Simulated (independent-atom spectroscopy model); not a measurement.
# X-ray reflectivity of WS₂ / Si

Calculated: specular X-ray reflectivity by Parratt recursion with Névot-Croce roughness and Henke factors; no beam divergence or background; θ is the grazing angle of incidence, not 2θ. Photon energy 6930.3 eV; layers from the top.

| layer | density (g/cm³) | thickness (nm) | roughness of its top (nm) |
| --- | --- | --- | --- |
| WS₂ | 6.89 | 13.3 | 0.55 |
| Si | 2.33 | substrate | 0.79 |

(θ (°), log₁₀ R): (0.100, -0.02), (0.150, -0.03), (0.200, -0.04), (0.250, -0.06), (0.300, -0.10), (0.350, -0.17), (0.400, -0.31), (0.450, -0.60), (0.500, -1.17), (0.550, -2.01), (0.600, -1.88), (0.650, -1.69), (0.700, -1.74), (0.750, -1.97), (0.800, -2.38), (0.850, -2.96), (0.900, -3.03), (0.950, -2.74), (1.000, -2.64), (1.050, -2.69), (1.100, -2.89), (1.150, -3.23), (1.200, -3.67), (1.250, -3.77), (1.300, -3.55), (1.350, -3.43), (1.400, -3.44), (1.450, -3.58), (1.500, -3.83), (1.550, -4.16), (1.600, -4.38), (1.650, -4.29), (1.700, -4.16), (1.750, -4.13), (1.800, -4.21), (1.850, -4.38), (1.900, -4.63), (1.950, -4.87), (2.000, -4.92), (2.050, -4.85)

The reflectivity stays below one half from 0.4° on. Away from its ends the grid shows 5 minima deeper than 0.02 in log₁₀ R, and log₁₀ R is -4.9 at 2.05°.
